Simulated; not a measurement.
# Is this YSe structure a true minimum?

It comes from a database structure that was distorted and then relaxed.

Computed with an electronic-structure code, DFT PBE, scalar-relativistic, plane waves, PAW. Settings: cutoff 420 eV, Γ-centred mesh 12×12×8 on the computed 4-atom cell, Gaussian smearing of 0.10 eV; no spin polarisation.

The cell below (4 atoms, space group Fm-3m (No. 225)) is relaxed within its symmetry.

```
Y Se
1.0
     4.07864    0.00000    0.00000
     0.00000    4.07864    0.00000
     0.00000    0.00000    5.77399
Y Se
2 2
Direct
  0.50000 0.00000 0.74980
  0.00000 0.50000 0.25020
  0.50000 0.00000 0.24985
  0.00000 0.50000 0.75015
```

For the test a repeat of it with 8 atoms (edges 4.08, 4.08, 11.55 Å) was strained at random (σ = 1.5 % a component), the atoms were moved at random (σ = 0.05 Å), and all was relaxed again on a coarse 6×6×2 mesh (in the run’s order of axes) with 0.20 eV smearing, with no symmetry imposed.

An odd number of electrons in the primitive cell allows no gap without spin; a larger cell or a magnetic state could open one.

Q: Is the structure stable against such a distortion?

A: It returns, within 1 meV/atom of the unmoved cell on that mesh and with the same symmetry when read at 0.1 Å (C2/m at 0.01 Å, so small strains and shifts remain). So it is stable against the distortions that fit this cell and that this random move excites. Modes that don't fit the cell aren't tested.

Wall-clock times, where recorded: PBE single point (8 atoms), 24 s; PBE cell relaxation (2 runs, 4 to 8 atoms), 4.4 to 7.1 min each. They ran on one thread of Intel Xeon at 2.5 GHz (Skylake/Cascade Lake). The times give a sense of scale, and aren't a controlled comparison. The hosts were shared, and the program was a development build.
